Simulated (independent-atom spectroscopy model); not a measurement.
**Dy₃SbO₃: electron backscattering and penetration**

Material: Dy₃SbO₃, density 8.277 g/cm³ (from a DFT-relaxed cell). Monte Carlo simulation with 6000 electron tracks, free-atom Dirac elastic cross sections and the Joy-Luo stopping power; no straggling, secondaries or channelling.

Beam tilt 70° from the normal.

```csv
beam (keV),backscatter coefficient,mean exit energy / beam energy,depth holding 99 % of tracks (nm),median deposition depth (nm),radius holding 90 % of exits (nm)
5,0.63,0.81,120,28,71
15,0.66,0.85,640,160,350
25,0.67,0.85,1500,370,810
```

Run: 1.0 s of CPU time on 1 thread of Intel(R) Xeon(R) Processor @ 2.60GHz (shared host), peak memory 0.87 GiB.
